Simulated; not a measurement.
Crystals of one structure type (rock salt), relaxed and computed with DFT-PBEsol with PAW potentials.

```json
[
 {"crystal": "AlN", "a (Å)": "4.045", "gap (eV)": "4.55", "highest Γ mode, no LO–TO term (cm⁻¹)": "463", "spin order, net moment (μB/atom)": "not spin-polarised", "B₀ by P(V) fit (GPa)": "262", "ΔH_f (eV/atom)": "-1.36"},
 {"crystal": "AlCo", "a (Å)": "4.732", "gap (eV)": "none", "highest Γ mode, no LO–TO term (cm⁻¹)": "333", "spin order, net moment (μB/atom)": "moments vanished", "B₀ by P(V) fit (GPa)": "132", "ΔH_f (eV/atom)": "0.27"},
 {"crystal": "AlNi", "a (Å)": "4.799", "gap (eV)": "none", "highest Γ mode, no LO–TO term (cm⁻¹)": "286", "spin order, net moment (μB/atom)": "moments vanished", "B₀ by P(V) fit (GPa)": "121", "ΔH_f (eV/atom)": "0.00"},
 {"crystal": "AlRu", "a (Å)": "[?]", "gap (eV)": "[?]", "highest Γ mode, no LO–TO term (cm⁻¹)": "[?]", "spin order, net moment (μB/atom)": "not spin-polarised", "B₀ by P(V) fit (GPa)": "[?]", "ΔH_f (eV/atom)": "[?]"},
 {"crystal": "AlAg", "a (Å)": "5.320", "gap (eV)": "none", "highest Γ mode, no LO–TO term (cm⁻¹)": "199", "spin order, net moment (μB/atom)": "not spin-polarised", "B₀ by P(V) fit (GPa)": "76.0", "ΔH_f (eV/atom)": "0.26"},
 {"crystal": "TaAl", "a (Å)": "5.231", "gap (eV)": "none", "highest Γ mode, no LO–TO term (cm⁻¹)": "381", "spin order, net moment (μB/atom)": "not spin-polarised", "B₀ by P(V) fit (GPa)": "130", "ΔH_f (eV/atom)": "0.54"},
 {"crystal": "AlIr", "a (Å)": "4.999", "gap (eV)": "none", "highest Γ mode, no LO–TO term (cm⁻¹)": "278", "spin order, net moment (μB/atom)": "not spin-polarised", "B₀ by P(V) fit (GPa)": "168", "ΔH_f (eV/atom)": "0.04"},
 {"crystal": "AlPt", "a (Å)": "5.081", "gap (eV)": "none", "highest Γ mode, no LO–TO term (cm⁻¹)": "223", "spin order, net moment (μB/atom)": "not spin-polarised", "B₀ by P(V) fit (GPa)": "148", "ΔH_f (eV/atom)": "-0.56"}
]
```

What belongs in the gaps?


- AlRu, a (Å): 4.930
- AlRu, gap (eV): none
- AlRu, highest Γ mode, no LO–TO term (cm⁻¹): 335
- AlRu, B₀ by P(V) fit (GPa): 156
- AlRu, ΔH_f (eV/atom): 0.22

Typed or built starts, not in the databases checked: AlCo, rock salt; AlNi, rock salt; AlRu, rock salt; AlAg, rock salt; TaAl, rock salt; AlIr, rock salt; AlPt, rock salt. Rock salt is not the usual ambient phase of any of these compositions. Began spin-polarised and lost the moments: AlCo, rock salt; AlNi, rock salt. Unstable at this level: AlCo, rock salt; AlNi, rock salt; AlRu, rock salt; AlAg, rock salt; TaAl, rock salt; AlIr, rock salt. All cells were relaxed under the symmetry of their starts (and spin orders); stability against distortions was not tested throughout. Named crystals with no word on spin ran without spin polarisation. Scalar-relativistic: spin–orbit coupling is off unless named, which matters more the heavier the elements.

Potentials: the earlier of the program's two PAW sets. The files were generated under PBE; for other functionals the program regenerates the frozen cores, and for LDA and PBEsol the local potential too.

Formation energies count from the lowest solids of the elements computed at the same level, not from gases.
